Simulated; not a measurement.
Here is the system:

Li2Se:
Space group Fm-3m (No. 225); a = 5.9448 Å, b = 5.9448 Å, c = 5.9448 Å, α = 90.00°, β = 90.00°, γ = 90.00°

| atom | site | symmetry | x | y | z |
|---|---|---|---|---|---|
| Li | 8c | -43m | 0.2500 | 0.2500 | 0.2500 |
| Se | 4a | m-3m | 0.0000 | 0.0000 | 0.0000 |
(The calculation used a cell of 3 atoms; values per cell refer to that cell.)

This is the PBEsol-relaxed structure.

Problem. All from PBEsol in a plane-wave PAW code, unless another level is named. Estimate the hole effective mass with spin–orbit coupling, band 1 of 2 at the edge.

Solution. 0.76 along [100], 1.4 along [110], 1.8 along [111] (mₑ).

Problem. Next, the hole effective mass, band 1 of 3 at the edge?

Solution. 0.78 along [100], 6.0 along [110], 1.9 along [111] (mₑ).

Problem. Give the conduction-band minimum.

Solution. at X (3 equivalent valleys).

Symmetry was held in the PBEsol relaxation. Scalar-relativistic: spin–orbit coupling is off unless named, which matters more the heavier the elements.

Potentials: the later of the program's two PAW sets.

Edges and masses are those of Kohn–Sham bands, whose gap is no quasiparticle gap.
